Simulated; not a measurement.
KRb₂BiF₆:
```
KRb2BiF6
1.0
    0.00000     4.63189     4.63189
    4.63189     0.00000     4.63189
    4.63189     4.63189     0.00000
K Rb Bi F
1 2 1 6
Direct
  0.50000   0.50000   0.50000
  0.75000   0.75000   0.75000
  0.25000   0.25000   0.25000
  0.00000   0.00000   0.00000
  0.23929   0.76071   0.76071
  0.76071   0.23929   0.23929
  0.76071   0.23929   0.76071
  0.23929   0.76071   0.23929
  0.76071   0.76071   0.23929
  0.23929   0.23929   0.76071
```

x, y and z are the axes in which the lattice vectors are written.

### Question
Give the high-frequency dielectric tensor and the Born effective charge tensors of the independent atoms from DFPT, DFT-LDA with PAW potentials.

### Answer

ε∞:
```
2.33  0.00  0.00
0.00  2.33  0.00
0.00  0.00  2.33
```
Z* of atom 1 (K), rows: field, columns: displacement, in e:
```
1.29  0.00  0.00
0.00  1.29  0.00
0.00  0.00  1.29
```
Z* of atom 2 (Rb), rows: field, columns: displacement, in e:
```
1.23  0.00  0.00
0.00  1.23  0.00
0.00  0.00  1.23
```
Z* of atom 4 (Bi), rows: field, columns: displacement, in e:
```
3.56  0.00  0.00
0.00  3.56  0.00
0.00  0.00  3.56
```
Z* of atom 5 (F), rows: field, columns: displacement, in e:
```
-2.16   0.00   0.00
 0.00  -0.75   0.00
 0.00   0.00  -0.75
```

Space group Fm-3m. The workflow started from a Materials Project entry (that database holds measured and hypothetical structures alike); the Crystallography Open Database files this formula in space group No. 225, but the cells were not matched. Its standing as an ambient phase is unchecked. Symmetry was held in the LDA relaxation. At this level the phase is dynamically unstable (imaginary phonons). Scalar-relativistic: spin–orbit coupling is off unless named, which matters more the heavier the elements.

Potentials: the later of the program's two PAW sets.
